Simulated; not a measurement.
The relaxed structure here is a generated cell of GaAs: the first start was made by a random draw of sites in a space group, and the end was not matched to a known phase here, so it may be hypothetical. Known forms of GaAs include space group No. 216.

The end point of a relaxation of GaAs. Space group Immm (No. 71). Computed with PBEsol (plane waves to 420 eV, PAW, scalar-relativistic).

```cif
data_As2Ga2
_chemical_formula_sum 'As2 Ga2'
_space_group_name_H-M_alt 'Immm'
_space_group_IT_number 71
_space_group_name_Hall '-I 2 2'
_cell_length_a 2.94992
_cell_length_b 4.71111
_cell_length_c 5.25455
_cell_angle_alpha 90.000
_cell_angle_beta 90.000
_cell_angle_gamma 90.000
loop_
_atom_site_label
_atom_site_type_symbol
_atom_site_symmetry_multiplicity
_atom_site_Wyckoff_symbol
_atom_site_fract_x
_atom_site_fract_y
_atom_site_fract_z
_atom_site_occupancy
As1 As 2 c 0.00000 0.00000 0.50000 1
Ga1 Ga 2 a 0.00000 0.00000 0.00000 1
```
(The calculation used a cell of 2 atoms; values per cell refer to that cell.)

| Item | Value |
|---|---|
| Volume per atom | 18.26 Å³ |
| Band gap | zero (metallic) |
| Density of states at the Fermi level | about 0.33 states/eV/atom (0.05 eV Fermi–Dirac broadening, 18×18×18 k-mesh) |
| Shortest distances | As–Ga 2.63 Å; As–As 2.95 Å; Ga–Ga 2.95 Å |
| k-mesh | 18×18×18 |

Band energies at high-symmetry points (eV from the Fermi level; labels of this space group; no spin-orbit coupling), from −5 eV up to 3.8 eV:

| point | energies |
|---|---|
| Γ | -2.61 -2.46 -1.80 |
| X | 2.21 |
| F2 | -4.32 -3.47 -3.13 |
| Σ0 | -4.32 -3.47 -3.13 |
| Y0 | -4.52 2.26 |
| U0 | -4.52 2.26 |
| R | -1.68 -0.84 -0.53 1.26 3.67 |
| W | -4.21 3.03 |

No spin polarisation in the result.

The run could not lose the symmetry of its start: the end is stationary, and may be a saddle point rather than a minimum.
